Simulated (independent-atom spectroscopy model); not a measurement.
## FePSe: electron backscattering and penetration

Material: FePSe, density 6.271 g/cm³ (from a DFT-relaxed cell). Monte Carlo simulation with 6000 electron tracks, free-atom Dirac elastic cross sections and the Joy-Luo stopping power; no straggling, secondaries or channelling.

Input settings:

```yaml
task: "sem"
elements: ["Fe", "P", "Se"]
counts: [1, 1, 1]
density: 6.271   # g/cm^3
beam_energy: [2, 10, 15]   # keV
tilt: 60   # deg
```

Beam tilt 60° from the normal.

```tsv
beam (keV)	backscatter coefficient	mean exit energy / beam energy	depth holding 99 % of tracks (nm)	median deposition depth (nm)	radius holding 90 % of exits (nm)
2	0.47	0.73	34	7.9	22
10	0.49	0.77	420	110	260
15	0.49	0.77	810	210	520
```

Run: 0.73 s of CPU time on 1 thread of Intel(R) Xeon(R) Processor @ 2.60GHz (shared host), peak memory 0.87 GiB.
